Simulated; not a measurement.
GaAs in space group Pm-3n (No. 223; Ga on 6c, As on 6d) at seven volumes, DFT-r²SCAN with PAW potentials, scaled uniformly. One row is withheld.

```csv
V (Å³/atom),P (GPa),gap on the k-mesh (eV)
25.877,6.40,0.89
26.730,3.90,0.93
27.583,?,?
28.436,0.00,0.79
29.289,-1.51,0.56
30.142,-2.79,0.34
30.995,-3.86,0.13
```

Question: Fit the shown pressures and predict the withheld one.

Answer: P = (3/2)B₀(x^(7/2) − x^(5/2))[1 + (3/4)(B′ − 4)(x − 1)] with x = (V₀/V)^(2/3). Least squares on the six rows gives V₀ = 28.436 Å³/atom, B₀ = 54.6 GPa, B′ = 4.60. At V = 27.583, x = 1.0205 and P = 1.78 GPa. The run itself gave 1.79 GPa.

Question: Do the same for the gap.

Answer: A parabola in y = ln(V/V₀) gives E_g = 0.76 + (-4.7)y + (-33)y² eV; at y = -0.0305 that is 0.87 eV. The run gave 0.96 eV, so one smooth curve does not hold; the edges may move to other bands or points.

The start of the workflow was typed in or built on a structure type; neither database checked (COD, Materials Project) lists it. It is not the phase usual at ambient conditions (space group No. 216). The cell was relaxed with r²SCAN under the symmetry of its start; its stability against distortions is not shown here. The volume moved by 22 % from the start of the relaxation. Spin–orbit coupling is left out wherever it is not named.

Potentials: the later of the program's two PAW sets.
